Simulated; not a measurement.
The relaxed structure here is a generated cell of MoP2: the first start was made by a random draw of sites in a space group, and the end was not matched to a known phase here, so it may be hypothetical.

One stationary structure of MoP2. These are PBEsol (plane waves to 420 eV, PAW, scalar-relativistic) values and carry that method's errors.

```
CELL_PARAMETERS angstrom
      3.32153     0.00000     0.00000
      0.00000     3.32153     0.00000
      0.00000     0.00000     3.87174
ATOMIC_POSITIONS crystal
  Mo 0.00000 0.00000 0.50000
  P  0.50000 0.00000 0.00000
  P  0.00000 0.50000 0.00000
```

Task: Determine the symmetry and give the standard cell with its independent sites.

Result: Space group P4/mmm (No. 123); a = 3.322 Å, b = 3.322 Å, c = 3.872 Å, α = 90.00°, β = 90.00°, γ = 90.00°

```tsv
atom	site	symmetry	x	y	z
Mo	1b	4/mmm	0.0000	0.0000	0.5000
P	2f	mmm.	0.0000	0.5000	0.0000
```

Task: Give the shortest distances between elements (the closest pairs, up to four, under 3.6 Å).

Result: P–P 2.35 Å; Mo–P 2.55 Å; Mo–Mo 3.32 Å.

| Property | Value |
|---|---|
| Volume per atom | 14.24 Å³ |
| Band gap | zero (metallic) |
| Density of states at the Fermi level | about 0.60 states/eV/atom (0.05 eV Fermi–Dirac broadening, 14×14×12 k-mesh) |

The run was not spin-polarised, so magnetic order was not tested.

The run could not lose the symmetry of its start: the end is stationary, and may be a saddle point rather than a minimum.
